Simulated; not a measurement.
LiBr:
```yaml
crystal:
  lattice:
    - [0.00000, 2.73678, 2.73678]
    - [2.73678, 0.00000, 2.73678]
    - [2.73678, 2.73678, 0.00000]
  atoms:
    - { symbol: Li, position: [0.00000, 0.00000, 0.00000] }
    - { symbol: Br, position: [0.50000, 0.50000, 0.50000] }
```

Relaxed with HSE06. Special points in fractions of this cell's reciprocal vectors: Γ (0.000, 0.000, 0.000); X (0.500, 0.000, 0.500); U (0.625, 0.250, 0.625); K (0.375, 0.375, 0.750); L (0.500, 0.500, 0.500); W (0.500, 0.250, 0.750).

Problem. List the band energies nearest the valence-band maximum at these points for the unnamed program at the HSE06 level (PAW).

Solution. In eV from the valence-band maximum; about four levels below and three above (degenerate sets whole), none deeper than 8.9 eV; points with the same levels are listed once.

```csv
k,below,above
Γ,0.00 0.00 0.00,6.22 11.82 11.82 11.82
X,-3.18 -1.26 -1.26,7.46 8.22 13.26
U,-2.74 -2.04 -0.95,7.86 10.03 11.77
L,-3.19 -0.30 -0.30,6.81 9.40 9.40
W,-2.36 -2.36 -1.26,9.34 9.96 10.79 10.79
```

Space group Fm-3m (rock salt). The cell was relaxed with HSE06 under the symmetry of its start. The hybrid was solved on a coarse mesh, the path and, where they were found, the r²SCAN edge points; its band edges are the extreme levels among these. Spin–orbit coupling is left out wherever it is not named.

Potentials: the later of the program's two PAW sets.
